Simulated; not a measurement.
A starting guess for HfSiO4:

```
CELL_PARAMETERS angstrom
     -3.28625     3.28625     2.98160
      3.28625    -3.28625     2.98160
      3.28625     3.28625    -2.98160
ATOMIC_POSITIONS crystal
  Hf 0.75000 0.25000 0.50000
  Hf 0.00000 0.00000 0.00000
  Si 0.25000 0.75000 0.50000
  Si 0.50000 0.50000 0.00000
  O  0.13530 0.31980 0.81550
  O  0.06980 0.75430 0.68450
  O  0.50430 0.31980 0.18450
  O  0.06980 0.38530 0.31550
  O  0.61470 0.93020 0.68450
  O  0.68020 0.86470 0.18450
  O  0.24570 0.93020 0.31550
  O  0.68020 0.49570 0.81550
```

Question: What pressure and largest force component does plane-wave PAW LDA find here?

Answer: -4.9 GPa and 0.27 eV/Å.

Question: Cell and atoms are relaxed under the start's symmetry. What changes?

Answer: The volume shrinks by 2.2 % and the energy changes by -5 meV/atom; space group I4_1/amd. Structure at the end of this first relaxation, on a 6×6×6 k-mesh:
```
CELL_PARAMETERS angstrom
     -3.26144     3.26144     2.96092
      3.26144    -3.26144     2.96092
      3.26144     3.26144    -2.96092
ATOMIC_POSITIONS crystal
  Hf 0.75000 0.25000 0.50000
  Hf 0.00000 0.00000 0.00000
  Si 0.25000 0.75000 0.50000
  Si 0.50000 0.50000 0.00000
  O  0.13304 0.31809 0.81495
  O  0.06809 0.75314 0.68505
  O  0.50314 0.31809 0.18505
  O  0.06809 0.38304 0.31495
  O  0.61696 0.93191 0.68505
  O  0.68191 0.86696 0.18505
  O  0.24686 0.93191 0.31495
  O  0.68191 0.49686 0.81495
```

The LDA relaxation kept the symmetry of its start. No spin polarisation was allowed. Spin–orbit coupling is left out wherever it is not named.

Potentials: the later of the program's two PAW sets.
